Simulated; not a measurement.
SiRu: computed property card

SiRu:
```
CELL_PARAMETERS angstrom
      2.90945     0.00000     0.00000
      0.00000     2.90945     0.00000
      0.00000     0.00000     2.90945
ATOMIC_POSITIONS crystal
  Si 0.50000 0.50000 0.50000
  Ru 0.00000 0.00000 0.00000
```

Space group Pm-3m (No. 221), CsCl type; conventional cell a = 2.9094 Å, b = 2.9094 Å, c = 2.9094 Å, α = 90.00°, β = 90.00°, γ = 90.00°.

Method: the unnamed program at the PBEsol level (PAW). Geometry: relaxed at this level of theory. Other levels are named where they apply.

**Cell and energy**

```json
{
  "volume_per_atom": "12.31 Å³",
  "density": "8.71 g/cm³",
  "Formation energy from the elements (no fitted shifts)": "-0.72 eV/atom"
}
```

**Electronic structure**

```json
{
 "electronic_character": "metallic (no gap)",
 "Density of states at the Fermi level": "0.11 states/eV per atom (mean over ±0.08 eV)",
 "Gap with spin–orbit coupling": "none (metallic)"
}
```

**Mechanics**

```json
{
  "Bulk modulus (Birch–Murnaghan fit)": "2770 kbar",
  "Pressure derivative B′": "4.7",
  "Elastic constants (relaxed ions, GPa)": "C11 = 538, C12 = 146, C44 = 86.0",
  "mechanical_stability": "stable (all eigenvalues of C positive)",
  "hill_bulk_and_shear_moduli": "277 and 120 GPa",
  "Young's modulus": "316 GPa",
  "Poisson's ratio": "0.31",
  "debye_temperature_from_the_elastic_constants": "536 K"
}
```

**Phonons**

```json
{
  "highest_zone_centre_frequency": "29.8 meV",
  "zone_centre_stability": "no imaginary mode at Γ"
}
```

The workflow started from a Materials Project entry (that database holds measured and hypothetical structures alike); the Crystallography Open Database copy checked does not list it. Whether it is the stable phase at ambient conditions was not checked. The PBEsol relaxation kept the symmetry of its start. No spin polarisation was allowed. As this level gives no gap, shear constants depend on the k-mesh and smearing (Fermi–Dirac, 0.1 eV here). As this level gives no gap, phonon frequencies hold no LO–TO term and depend on the k-mesh and smearing (Fermi–Dirac, 0.1 eV here). The references are the lowest solids computed at this level, not always the standard phases. Scalar-relativistic: spin–orbit coupling is off unless named, which matters more the heavier the elements.

Potentials: the later of the program's two PAW sets.
